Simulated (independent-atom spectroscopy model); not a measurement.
Peak areas are calculated for a homogeneous solid (computed cross sections, dipole angular factors, TPP-2M paths, tabulated binding energies of the elements, no chemical shifts). The TPP-2M gap parameter is set to 0, which shortens the paths if the solid is an insulator. At this photon energy non-dipole terms are ignored and TPP-2M is extrapolated. Listed are full shells bound by more than 14 eV, with kinetic energy above 150 eV and area above 1 % of the strongest (a doublet is listed only if both partners pass the cuts on binding and kinetic energy, and then whole if its stronger partner passes 1 %); Auger lines and the 2s levels of N, O and F are left out, and shallow levels are bands in real solids. Conditions: photon energy 5414.7 eV, 54.7° between source and analyser; density 4.216 g/cm³.

Q: Every element of the compound shows at least one peak. Which elements are present, and in what ratio?

| binding energy (eV) | relative intensity |
| --- | --- |
| 22.7 | 2.3 |
| 75.1 | 3.2 |
| 77.3 | 1.7 |
| 77.5 | 9.8 |
| 79.8 | 7.1 |
| 122.5 | 4.6 |
| 161.3 | 22.9 |
| 172.4 | 12.8 |
| 232.3 | 13.8 |
| 685.4 | 42.3 |
| 726.6 | 52.7 |
| 740.5 | 37.8 |
| 932.7 | 22.5 |
| 952.3 | 12.1 |
| 1003.0 | 100.0 |
| 1071.0 | 54.8 |
| 1096.7 | 26.7 |
| 1211.0 | 50.3 |

In this model the signal per atom, relative to the largest, is 1.00 for the peak at 1003.0, 0.534 for the peak at 1096.7, 0.141 for the peak at 685.4.

A: Cs₂CuF₆. Assignments: 22.7 Cs 5s, 75.1 Cu 3p3/2, 77.3 Cu 3p1/2, 77.5 Cs 4d5/2, 79.8 Cs 4d3/2, 122.5 Cu 3s, 161.3 Cs 4p3/2, 172.4 Cs 4p1/2, 232.3 Cs 4s, 685.4 F 1s, 726.6 Cs 3d5/2, 740.5 Cs 3d3/2, 932.7 Cu 2p3/2, 952.3 Cu 2p1/2, 1003.0 Cs 3p3/2, 1071.0 Cs 3p1/2, 1096.7 Cu 2s, 1211.0 Cs 3s. Intensity over signal per atom gives Cs 100.0/1.00 ≈ 100, Cu 26.7/0.534 ≈ 50, F 42.3/0.141 ≈ 300, in the ratio 2 : 1 : 6.
